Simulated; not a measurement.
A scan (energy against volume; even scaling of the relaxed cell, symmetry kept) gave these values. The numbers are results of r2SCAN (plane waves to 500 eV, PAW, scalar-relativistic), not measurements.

- Bulk modulus at fixed cell shape B₀ (third-order Birch-Murnaghan fit) = 15.7 GPa
- Pressure derivative B₀′ (fit) = 7.5
- Equilibrium volume of the fit = 31.93 Å³/atom

Task: Of these crystals, all scanned alike, which one is it?
A. AlN (wurtzite)
B. BN (wurtzite)
C. SbSI (space group Pnma)
D. Zr (hcp, Mg type)

Result: C, SbSI (space group Pnma). The others have, for the bulk modulus at fixed cell shape: Zr 95.6 GPa, BN 391 GPa, AlN 211 GPa

All were relaxed with their symmetry unable to fall. Spin-orbit coupling is left out. Zr is run without spin polarisation. With the shape held, the modulus is that of even scaling; a crystal free to change shape is softer.

(A scan under strain: stresses follow from slopes of the energy per volume, elastic moduli from its curvatures.)
